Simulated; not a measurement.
TaN$_{3}$ (ReO3 type), relaxed with r²SCAN (plane waves, PAW): a = b = c = 4.0508 Å, α = β = γ = 90.00°.

- ΔH_f (eV/atom): 1.09
- B₀ by P(V) fit (GPa): 162

Q: The same phase is relaxed and computed with PBE in the same code. What are the cell and these values now?

A: a = b = c = 4.074 Å, α = β = γ = 90.00°.

* **ΔH_f (eV/atom)**: 1.08
* **B₀ by P(V) fit (GPa)**: 150

TaN3 in the ReO3 type is a hypothetical crystal, built by putting Ta and N on the sites of that structure type. Its positive formation energies make it unstable against the elements with both functionals. All cells were relaxed under the symmetry of their starts (and spin orders); stability against distortions was not tested throughout. Named crystals with no word on spin ran without spin polarisation. Spin–orbit coupling is left out wherever it is not named.

Potentials: the earlier of the program's two PAW sets. The files were generated under PBE; for other functionals the program regenerates the frozen cores, and for LDA and PBEsol the local potential too.

The program is a plane-wave DFT code.

Formation energies count from the lowest solids of the elements computed at the same level, not from gases.
